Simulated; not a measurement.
## Which starts lead to the lowest LiSc2AlN2 cell?

Method: DFT PBE, scalar-relativistic, plane waves, PAW. Each cell gets a short relaxation within its symmetry: 420 eV, a coarse mesh through Γ, smearing of 0.2 eV, at most 16 steps to 0.08 eV/Å and 0.8 GPa. No spin polarisation. Energies are free energies per atom, good to about 0.1 eV/atom between metallic cells, end volumes are rough, and groups of ends are read at 0.1 Å.

The candidates are structure types from databases with the species swapped and random cells on Wyckoff sites, with guessed sizes.

```
 #                made from                              sites  V start (Å³/atom)
 1     KNa2CuO2 cell (I4mm)      Li 2a; Sc 4b; Al 2a; N 2a, 2a               13.7
 2      random sites (P6mm)          Li 1a; Sc 2b; Al 1a; N 2b               14.7
 3   LuNi2B2C cell (I4/mmm)          Li 2a; Sc 4d; Al 2b; N 4e               12.4
 4   Dy2ZnCuSi2 cell (Pmm2)  Li 1c; Sc 1a, 1b; Al 1d; N 1d, 1c               14.8
 5    random sites (P6/mmm)          Li 1b; Sc 2c; Al 1a; N 2e               17.1
 6  LaCr2Si2C cell (P4/mmm)          Li 1a; Sc 2e; Al 1b; N 2h               13.0
 7   LiTbCu2P2 cell (P-3m1)          Li 1a; Sc 2d; Al 1b; N 2d               12.3
 8   LiTbCu2P2 cell (P-3m1)          Li 1b; Sc 2d; Al 1a; N 2d               12.3
 9       random sites (P-1)      Li 1g; Sc 2i; Al 1e; N 1h, 1b               16.6
10    random sites (I4/mmm)          Li 2a; Sc 4e; Al 2b; N 4d               13.6
11      random sites (Fmm2)          Li 4a; Sc 8c; Al 4a; N 8b               16.8
12     random sites (P-6m2)          Li 1e; Sc 2i; Al 1a; N 2g               15.0
13  CeSi2Mo2C cell (P4/mmm)          Li 1b; Sc 2h; Al 1a; N 2f               12.2
14    random sites (I4/mmm)          Li 2a; Sc 4c; Al 2b; N 4e               16.3
15     random sites (P-6m2)      Li 1a; Sc 2h; Al 1c; N 1d, 1e               15.7
16     random sites (P-6m2)      Li 1e; Sc 2g; Al 1d; N 1c, 1f               15.6
17      random sites (Cmmm)      Li 2a; Sc 4e; Al 2d; N 2b, 2c               13.4
18    La2BrClO2 cell (P4mm)      Li 1a; Sc 1a, 1b; Al 1b; N 2c               12.3
19    random sites (P4/mmm)      Li 1a; Sc 1b, 1c; Al 1d; N 2e               13.6
20       random sites (P-1)  Li 1e; Sc 1f, 1a; Al 1h; N 1d, 1c               15.2
21   Tb2ZnCuSi2 cell (Pmm2)  Li 1c; Sc 1d, 1c; Al 1d; N 1a, 1b               14.9
22        random sites (P2)      Li 1c; Sc 1b, 1d; Al 1d; N 2e               17.3
23    LiCa2NiN2 cell (Pmmm)      Li 1h; Sc 2q; Al 1f; N 1d, 1e               14.5
24    random sites (P6/mmm)          Li 1b; Sc 2d; Al 1a; N 2e               16.0
25    random sites (I4/mmm)          Li 2b; Sc 4c; Al 2a; N 4e               15.8
26      random sites (R-3m)          Li 3b; Sc 6c; Al 3a; N 6c               14.5
27    Ba2CuBrO2 cell (R-3m)          Li 3a; Sc 6c; Al 3b; N 6c               15.7
28       random sites (P-1)  Li 1e; Sc 1b, 1g; Al 1f; N 1d, 1h               16.5
29    random sites (P4/mmm)          Li 1b; Sc 2e; Al 1a; N 2f               15.9
30      random sites (C2/m)      Li 2d; Sc 4f; Al 2c; N 2b, 2a               13.9
31      random sites (C2/m)      Li 2d; Sc 2b, 2a; Al 2c; N 4e               13.6
```

**Question.** What does the screen give?

**Answer.** The lowest end has space group I4/mmm (No. 139) and 13.4 Å³/atom; candidates 1 and 3 both fall into it. The lowest start before relaxing, candidate 23, ends 0.36 eV/atom higher, so unrelaxed energies would have misled.

```
 #  E start (eV/atom)  E end (eV/atom)  end group  V end (Å³/atom)       finished  same end as
 3               1.16             0.00     I4/mmm             13.4            yes            -
 1               0.54             0.00     I4/mmm             13.3            yes            3
 8               1.18             0.19      P-3m1             15.1  stopped early            -
 7               1.42             0.22      P-3m1             14.5  stopped early            8
13               0.82             0.27     P4/mmm             15.1            yes            -
27               0.96             0.28       R-3m             18.7            yes            -
26               2.02             0.33       R-3m             13.6  stopped early            -
23               0.43             0.36       Pmmm             13.4            yes            -
18               0.92             0.40       P4mm             17.0            yes            -
31               1.22             0.40       Fmmm             15.7            yes            -
21               2.77             0.49       Pmm2             13.8  stopped early            -
 4               0.84             0.54       Pmm2             11.9            yes            -
10               1.62             0.56     I4/mmm             19.4  stopped early            -
 9               0.98             0.60        P-1             15.7            yes            -
16               1.38             0.62      P-6m2             12.5            yes            -
30               2.91             0.63       C2/m             12.4  stopped early            -
11               2.81             0.72       Fmm2             14.7            yes            -
19               1.81             0.95     P4/mmm             17.5            yes            -
12               1.43             0.96      P-6m2             16.3            yes            -
20               2.51             1.07        P-1             14.5            yes            -
22               2.85             1.11         P2             17.0  stopped early            -
28               2.31             1.14        P-1             12.6  stopped early            -
 6               3.62             1.44     P4/mmm             22.5            yes            -
15               2.39             1.47      P-6m2             19.8            yes            -
29               1.69             1.59     P4/mmm             17.4            yes            -
 2               1.98             1.67       P6mm             16.6            yes            -
14               2.30             1.70     I4/mmm             16.5            yes            -
25               1.88             1.70     I4/mmm             16.5            yes           14
 5               2.92             1.81     P6/mmm             26.5            yes            -
17               2.13             1.90       Cmmm             15.4            yes            -
24               3.69             1.96     P6/mmm             22.7            yes            -
```

Energies count from the lowest end; groups are read at 0.1 Å. Cells stopped early, at the step cap or the time limit, are upper bounds. Ends are matched loosely, so a merged end can be a slightly distorted copy, and ends listed apart can be strained forms of one structure.

The runs shown took about 14 CPU minutes on Intel(R) Xeon(R) Platinum 8488C (Sapphire Rapids), a shared host. Some types were kept out of the candidates beforehand, so the set may lack a known form.
